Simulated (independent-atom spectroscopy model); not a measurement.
Microprobe k-ratios of SrMnSbF

Material: SrMnSbF, density 4.943 g/cm³ (from a DFT-relaxed cell). k-ratios are calculated against notional pure-element standards by Monte Carlo with 8000 tracks; absorption is included, secondary fluorescence is not, and H to Be give no line. Absorption of lines under 1 keV comes from tables that are poor there, so their k-ratios are uncertain by tens of per cent; lines near an edge of the matrix are ill-defined too.

Beam 15 keV at normal incidence, take-off angle 40°.

| line | mass share (%) | k-ratio | k / mass fraction | escaping fraction | mean depth (nm) |
| --- | --- | --- | --- | --- | --- |
| Sr Lα | 30.9 | 0.251 | 0.81 | 0.66 | 360 |
| Mn Kα | 19.4 | 0.197 | 1.02 | 0.93 | 280 |
| Sb Lα | 43.0 | 0.387 | 0.90 | 0.88 | 320 |
| F Kα | 6.7 | 0.0182 | 0.27 | 0.16 | 390 |

Run: 0.87 s of CPU time on 1 thread of Intel(R) Xeon(R) Processor @ 2.60GHz (shared host), peak memory 0.87 GiB. The time includes the standards where they had not yet been cached.
